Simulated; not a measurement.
Nb2O5:
```
CELL_PARAMETERS angstrom
      6.35822     2.41768     0.00000
     -6.35822     2.41768     0.00000
     -1.41809     0.00000     5.30052
ATOMIC_POSITIONS crystal
  Nb 0.10025 0.38002 0.24624
  Nb 0.89975 0.61998 0.75376
  Nb 0.38002 0.10025 0.25376
  Nb 0.61998 0.89975 0.74624
  O  0.13385 0.72148 0.12769
  O  0.86615 0.27852 0.87231
  O  0.72148 0.13385 0.37231
  O  0.27852 0.86615 0.62769
  O  0.90117 0.90117 0.75000
  O  0.09883 0.09883 0.25000
  O  0.55640 0.33733 0.97075
  O  0.44360 0.66267 0.02925
  O  0.33733 0.55640 0.52925
  O  0.66267 0.44360 0.47075
```

Relaxed with LDA. Special points in fractions of this cell's reciprocal vectors: Γ (0.000, 0.000, 0.000); C (0.289, 0.289, 0.000); C2 (-0.289, 0.711, 0.000); Y2 (-0.500, 0.500, 0.000); M2 (-0.500, 0.500, 0.500); D (-0.266, 0.734, 0.500); D2 (0.266, 0.266, 0.500); A (0.000, 0.000, 0.500); L2 (0.000, 0.500, 0.500); V2 (0.000, 0.500, 0.000).

**Question.** List the band energies nearest the valence-band maximum at these points for LDA (plane waves, PAW).

**Answer.** In eV from the valence-band maximum; about four levels below and three above (degenerate sets whole), none deeper than 8.9 eV; points with the same levels are listed once.

| k | below | above |
|---|---|---|
| Γ | -0.71 -0.57 -0.43 0.00 | 3.17 3.24 3.72 |
| C | -0.56 -0.55 -0.52 -0.26 | 2.76 3.14 3.55 |
| Y2 | -0.50 -0.41 -0.25 -0.05 | 2.82 2.94 3.15 |
| M2 | -0.46 -0.46 -0.28 -0.28 | 2.79 2.79 3.94 3.94 |
| D | -0.92 -0.92 -0.49 -0.49 | 3.14 3.14 3.77 3.77 |
| A | -0.55 -0.55 -0.31 -0.31 | 3.40 3.40 3.74 3.74 |
| L2 | -0.91 -0.71 -0.54 -0.52 | 3.18 3.26 3.51 |
| V2 | -0.53 -0.49 -0.36 -0.30 | 2.74 3.32 3.35 |

Space group C2/c. The workflow started from a Materials Project entry (that database holds measured and hypothetical structures alike); the Crystallography Open Database files this formula in space group No. 15, but the cells were not matched. Whether it is the stable phase at ambient conditions was not checked. The cell was relaxed with LDA under the symmetry of its start; its stability against distortions is not shown here. The run is not spin-polarised. Scalar-relativistic: spin–orbit coupling is off unless named, which matters more the heavier the elements.

Potentials: the later of the program's two PAW sets.
